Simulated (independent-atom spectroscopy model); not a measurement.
**X-ray fluorescence of GdAlCu₄**

Material: GdAlCu₄, density 7.913 g/cm³ (from a DFT-relaxed cell). Simulated primary fluorescence of a thick homogeneous sample (Sherman equation, xraylib cascade cross sections); no secondary enhancement or detector response. Only a fixed set of main lines is modelled (Kα, Kβ; from Sc Lℓ, Lη, Lα, Lβ1-4,6,15, Lγ1-3; from Gd Mα and Mβ, which are rough), and Siegbahn partners within 80 eV are merged at their weighted mean. Lines under 1 keV or 0.3 % are left out.

Conditions: 8.048 keV photons, incidence 90°, take-off 30° from the surface.

| energy (keV) | assignment | relative intensity | depth (μm) |
| --- | --- | --- | --- |
| 5.362 | Gd Lℓ | 3.3 | 2.1 |
| 6.050 | Gd Lη | 1.5 | 2.6 |
| 6.054 | Gd Lα1,2 | 100.0 | 2.6 |
| 6.713 | Gd Lβ1 | 65.0 | 3.1 |
| 6.867 | Gd Lβ6 | 1.2 | 3.2 |
| 7.102 | Gd Lβ2,15 | 21.7 | 3.3 |
| 7.790 | Gd Lγ1 | 9.8 | 2.6 |

The depth is the 1/e sampling depth of each line in this geometry.

No peak is listed for Al, Cu: its lines are not excited, lie outside the range or fall under the cut.
